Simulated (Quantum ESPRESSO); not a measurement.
## Band energies of GaAs

```
GaAs
1.0
    3.99095     0.00000     0.00000
   -1.99548     3.45627     0.00000
    0.00000     0.00000     6.57155
Ga As
2 2
Direct
  0.33333   0.66667   0.00000
  0.66667   0.33333   0.50000
  0.33333   0.66667   0.37400
  0.66667   0.33333   0.87400
```

PBE (pw.x of Quantum ESPRESSO, ONCV potentials, without SOC); path ΓMKΓALHA,LM,KH; energies in eV from the valence-band maximum.

| k (1/Å) | point | band 24 | band 25 | band 26 | band 27 | band 28 | band 29 | band 30 | band 31 |
|---|---|---|---|---|---|---|---|---|---|
| 0.00 | Γ | -1.26 | -1.26 | -0.18 | 0.00 | 0.00 | 0.50 | 0.71 | 3.49 |
| 0.45 |  | -3.92 | -3.51 | -2.13 | -1.05 | -0.68 | 1.73 | 2.36 | 4.10 |
| 0.91 | M | -5.85 | -4.13 | -2.73 | -2.43 | -1.22 | 1.32 | 2.31 | 3.80 |
| 1.04 |  | -5.85 | -4.11 | -3.00 | -2.46 | -1.56 | 1.81 | 2.76 | 3.39 |
| 1.43 | K | -6.29 | -4.55 | -3.08 | -3.08 | -2.83 | 2.23 | 4.74 | 4.74 |
| 1.64 |  | -5.68 | -4.19 | -3.69 | -2.49 | -2.39 | 2.54 | 4.02 | 4.46 |
| 2.17 |  | -3.05 | -2.44 | -1.85 | -0.57 | -0.50 | 2.11 | 2.24 | 3.25 |
| 2.48 | Γ | -1.26 | -1.26 | -0.18 | 0.00 | 0.00 | 0.50 | 0.71 | 3.49 |
| 2.72 |  | -2.12 | -1.11 | -1.11 | -0.24 | -0.24 | 0.90 | 1.77 | 3.72 |
| 2.96 | A | -4.26 | -0.72 | -0.72 | -0.72 | -0.72 | 1.44 | 1.44 | 4.31 |
| 3.26 |  | -4.53 | -2.06 | -2.06 | -1.17 | -1.17 | 2.41 | 2.41 | 4.11 |
| 3.67 |  | -6.31 | -2.33 | -2.33 | -1.98 | -1.98 | 1.48 | 1.48 | 3.24 |
| 3.87 | L | -6.74 | -2.21 | -2.21 | -2.10 | -2.10 | 1.29 | 1.29 | 2.93 |
| 4.19 |  | -6.71 | -3.44 | -3.44 | -1.84 | -1.84 | 1.99 | 1.99 | 4.39 |
| 4.40 | H | -6.74 | -3.86 | -3.86 | -1.75 | -1.75 | 2.06 | 2.06 | 4.75 |
| 4.66 |  | -6.41 | -3.33 | -3.33 | -1.96 | -1.96 | 2.27 | 2.27 | 4.78 |
| 5.09 |  | -4.65 | -2.17 | -2.17 | -1.44 | -1.44 | 2.86 | 2.86 | 3.70 |
| 5.44 | A | -4.26 | -0.72 | -0.72 | -0.72 | -0.72 | 1.44 | 1.44 | 4.31 |
| 5.44 | L | -6.74 | -2.21 | -2.21 | -2.10 | -2.10 | 1.29 | 1.29 | 2.93 |
| 5.92 | M | -5.85 | -4.13 | -2.73 | -2.43 | -1.22 | 1.32 | 2.31 | 3.80 |
| 5.92 | K | -6.29 | -4.55 | -3.08 | -3.08 | -2.83 | 2.23 | 4.74 | 4.74 |
| 6.40 | H | -6.74 | -3.86 | -3.86 | -1.75 | -1.75 | 2.06 | 2.06 | 4.75 |

The PBE gap is direct, 0.50 eV at Γ.

Spin-orbit splittings are left out.

Geometry relaxed with PBEsol.

This is not the ordinary phase of the substance; no match was found in the copy of COD used, and its stability was not checked.
